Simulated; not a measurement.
A starting guess for CaF2:

```yaml
crystal:
  lattice:
    - [5.31760, 0.00000, 0.00000]
    - [0.00000, 5.09890, 0.00000]
    - [0.00000, 0.00000, 5.12740]
  atoms:
    - { symbol: Ca, position: [0.03301, 0.26748, 0.24144] }
    - { symbol: Ca, position: [0.96699, 0.73252, 0.74144] }
    - { symbol: Ca, position: [0.46699, 0.26748, 0.74144] }
    - { symbol: Ca, position: [0.53301, 0.73252, 0.24144] }
    - { symbol: F, position: [0.36787, 0.07135, 0.37927] }
    - { symbol: F, position: [0.63213, 0.92865, 0.87927] }
    - { symbol: F, position: [0.13213, 0.07135, 0.87927] }
    - { symbol: F, position: [0.86787, 0.92865, 0.37927] }
    - { symbol: F, position: [0.73395, 0.46012, 0.49229] }
    - { symbol: F, position: [0.26605, 0.53988, 0.99229] }
    - { symbol: F, position: [0.76605, 0.46012, 0.99229] }
    - { symbol: F, position: [0.23395, 0.53988, 0.49229] }
```

Q: What pressure and largest force component does the unnamed program at the PBE level (PAW) find here?

A: 27.4 GPa and 0.42 eV/Å.

Q: Cell and atoms are relaxed under the start's symmetry. What changes?

A: The volume grows by 20.3 % and the energy changes by -228 meV/atom; space group Fm-3m (from Pca2_1). Structure at the end of this first relaxation, on a coarse k-mesh:
```yaml
crystal:
  lattice:
    - [5.51143, 0.00000, 0.00000]
    - [0.00000, 5.50952, 0.00000]
    - [0.00000, 0.00000, 5.50985]
  atoms:
    - { symbol: Ca, position: [0.00000, 0.25000, 0.20433] }
    - { symbol: Ca, position: [0.00000, 0.75000, 0.70433] }
    - { symbol: Ca, position: [0.50000, 0.25000, 0.70433] }
    - { symbol: Ca, position: [0.50000, 0.75000, 0.20433] }
    - { symbol: F, position: [0.25000, 0.00000, 0.45433] }
    - { symbol: F, position: [0.75000, 0.00000, 0.95433] }
    - { symbol: F, position: [0.25000, 0.00000, 0.95433] }
    - { symbol: F, position: [0.75000, 0.00000, 0.45433] }
    - { symbol: F, position: [0.75000, 0.50000, 0.45433] }
    - { symbol: F, position: [0.25000, 0.50000, 0.95433] }
    - { symbol: F, position: [0.75000, 0.50000, 0.95433] }
    - { symbol: F, position: [0.25000, 0.50000, 0.45433] }
```

Symmetry was held in the PBE relaxation.

Potentials: the earlier of the program's two PAW sets.
